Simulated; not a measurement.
One crystal and one scan (scan of one atom of the cell) at two levels, PBE (plane waves to 420 eV, PAW, scalar-relativistic) and r2SCAN (plane waves to 500 eV, PAW, scalar-relativistic), each from its own relaxed cell, both on a Γ-centred 6×6×11 k mesh.

The crystal is hypothetical WSe2 (rutile); one W atom of a 6-atom cell moves by s along Cartesian z, with its periodic images.

The energy includes the smearing's −TS. Spin-orbit coupling is left out, though W is heavy. WSe2 is run without spin polarisation. WSe2 was placed on the rutile prototype; in this space group it isn't among the measured cells at hand, so it is a hypothetical phase, unless it forms under other conditions; the measured ambient cells at hand have space group No. 194. WSe2 was relaxed with its symmetry unable to fall. With partly filled bands, energies and forces of such displacements shift with the k mesh and the smearing. Both scans cover s from -0.250 to 0.250 Å.

```json
[
 {"quantity": "Lattice constant a (Å)", "run 1": "6.145", "run 2": "6.206"},
 {"quantity": "Lattice constant c (Å)", "run 1": "3.402", "run 2": "3.384"},
 {"quantity": "Relaxed volume (Å³/atom)", "run 1": "21.41", "run 2": "21.73"},
 {"quantity": "Energy at s = 0.250 Å (meV/cell)", "run 1": "300", "run 2": "296"},
 {"quantity": "Force along the line at s = -0.250 Å (eV/Å)", "run 1": "2.513", "run 2": "2.475"},
 {"quantity": "Force constant k = d²E/ds² at s = 0 (finite differences) (eV/Å²)", "run 1": "9.45", "run 2": "9.21"}
]
```

Which run is which level?

Run 2 is PBE, run 1 is r2SCAN. PBE gives the higher value for: lattice constant a; relaxed volume. PBE gives the lower value for: lattice constant c; force along the line at s = -0.250 Å; force constant k = d²E/ds² at s = 0. They agree on: energy at s = 0.250 Å (within 1.5 %). Both give the same symmetry of the curve: even: the same for both signs.

(For displaced atoms, the force is minus the slope of the energy, and its curvature is a force constant, which sets phonon frequencies.)
